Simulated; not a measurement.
# How far is this BaY2Si2 from the hull?

Computed with DFT PBE, scalar-relativistic, plane waves, PAW. Settings: cutoff 420 eV, Γ-centred meshes spaced at most about 0.3 Å⁻¹, and about 0.25 Å⁻¹ or finer for metals (2π included), Gaussian smearing. No spin polarisation.

Energies over the elements count from the elements' standard structures at the same level, with no fitted energy shifts.

Temperature and zero-point effects are left out.

The competitors are the elements and 12 reference phases of this chemical system (from databases or known types, among them Ba2Si, Ba3Si4, Ba3Y, Ba5Si3, BaSi, BaSi2, BaSi6, Y3Si), relaxed at the same level; some compounds that the Crystallography Open Database lists (Ba3Si23, Ba4Si23, BaSi23) aren't among them, so the margin is a lower bound.

The candidate was reached from: DyMn2Si2 type (I4/mmm).

```xyz
5
Lattice="-2.4182 2.4182 6.1345 2.4182 -2.4182 6.1345 2.4182 2.4182 -6.1345" Properties=species:S:1:pos:R:3 pbc="T T T"
Ba    0.0000    0.0000    0.0000
Y     0.0000    2.4182    3.0673
Y     2.4182    0.0000    3.0673
Si    0.0000    0.0000    4.8169
Si    0.0000    0.0000    7.4522
```

Question: Where does it stand against these competitors?

Answer: Not stable. Its formation energy is -0.448 eV/atom. The lowest competing mixture at this composition is this:

```
phase    space group             source  share of atoms  ΔE_f (eV/atom)
   Ba              -            element          0.2000         -0.0014
  YSi  Cmcm (No. 63)  Materials Project          0.8000          -0.861
```

The lowest database cell of Ba (-0.0014) lies slightly below the reference, hence the non-zero entry.

The mixture lies at -0.689 eV/atom, and the candidate lies at least 0.24 eV/atom above it. The candidate matches no cell in the subsets of the Crystallography Open Database and the Materials Project at hand. The margin is far too high for a likely synthesis. It has the ThCr2Si2 type.
